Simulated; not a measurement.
# Contact germanides: how much Ge do they eat?

Candidates compared on computed values. A metal film that reacts with Ge consumes substrate; on a shallow junction the depth consumed per thickness of contact matters as much as the driving force.

The yardstick is NiGe. 5 nm of metal is deposited and fully reacted. All products have no gap at this level.

### Data

Levels of theory: volume per atom: r²SCAN, relaxed cell; metal volume, Ge volume: r²SCAN, the element in its room-temperature structure; ΔH_f: r²SCAN, 0 K, against the elements in the same set-up, no fitted corrections.

Model: Ge consumed = metal thickness × y × V(Ge)/V(metal); product = metal thickness × (1 + y) × V/V(metal); ratio = consumed/product; volume change = product/(metal + consumed) − 1.

```
crystal                 Ge atoms per metal atom  V (Å³/atom)  V of the metal (Å³/atom)  V of Ge (Å³/atom)  ΔH_f (eV/atom)  Ge consumed (nm)  product thickness (nm)  consumed per nm of product  volume change (%)
----------------------  -----------------------  -----------  ------------------------  -----------------  --------------  ----------------  ----------------------  --------------------------  -----------------
BaGe (Cmcm, oS8)                          1.000        33.09                     65.20              22.83          −0.720              1.75                    5.08                        0.34                −25
YGe (Cmcm, oS8)                           1.000        22.73                     33.49              22.83          −0.999              3.41                    6.79                        0.50                −19
NiGe (Pnma), reference                    1.000        13.30                     10.52              22.83          −0.265             10.85                   12.64                        0.86                −20
Ta3Ge (I-4, tI32)                         0.333        17.27                     18.05              22.83          −0.310              2.11                    6.38                        0.33                −10
```

Whether these are the forms stable at ambient conditions was not checked: BaGe (Cmcm, oS8). No claim is made that these are known or stable phases: YGe (Cmcm, oS8); Ta3Ge (I-4, tI32). Over 15 meV/atom above the lowest phase of their formula at hand: Ta3Ge (I-4, tI32) (19 meV/atom, r²SCAN). Run without spin polarisation: NiGe. Spin–orbit coupling is left out unless named. No other phase of the formula is at hand at the same level beside BaGe (Cmcm, oS8). ΔH_f counts from the lowest computed solid of each element: Ba (Im-3m), Ge (Fd-3m), Ni (Fm-3m, ferromagnetic), Ta (Im-3m), Y (P6_3/mmc).

### Worked example

Arithmetic for BaGe (Cmcm, oS8):

1. Ge consumed: 5 × 1.000 × 22.83/65.20 = 1.75 nm
2. product thickness: 5 × (1 + 1.000) × 33.09/65.20 = 5.08 nm
3. Ge consumed per nm of product: 1.75/5.08 = 0.34
4. volume change: 100 × (5.08/(5 + 1.75) − 1) = −25 %

The steps for NiGe:

1. Ge consumed: 5 × 1.000 × 22.83/10.52 = 10.85 nm
2. product thickness: 5 × (1 + 1.000) × 13.30/10.52 = 12.64 nm
3. Ge consumed per nm of product: 10.85/12.64 = 0.86
4. volume change: 100 × (12.64/(5 + 10.85) − 1) = −20 %

### Result

By Ge consumed per nm of product (lowest first): Ta3Ge (I-4, tI32) (0.33 ± 0.010) ≈ BaGe (Cmcm, oS8) (0.34 ± 0.011), YGe (Cmcm, oS8) (0.50 ± 0.016), NiGe (0.86 ± 0.027). The ± follows from allowances picked for this note (volume per atom 1 %, metal volume 1 %, 3 % for the model), carried to first order and added in quadrature; ≈ joins neighbours closer than their two ± added in quadrature. On this figure 3 of 3 candidates do clearly better than the reference.

### Caveats

Which phase forms first is kinetic; barrier heights, resistivities and agglomeration are not treated. Phases over 50 meV/atom above the lowest one at hand were not drawn (by r²SCAN where it compared them, else by the largest value; a layered or molecular lowest phase counts only with a dispersion term); other phases could lie lower still. Rows were sampled with a lean to familiar crystals, related or not, whatever their agreement with measurement; tables with many equal figures were not kept. Limits of the draw: ΔH_f under −0.03 eV/atom; for ΔH_f, runs without a dispersion term, no Mn, and elements whose lowest cell is their usual one. As a rule kept out of such tables: 4f compounds, open-shell compounds run without a Hubbard term, cells found unstable in the tests at hand, cells close to a higher symmetry, and runs set to a pressure or over 12 % in volume from the crystal's fullest run.
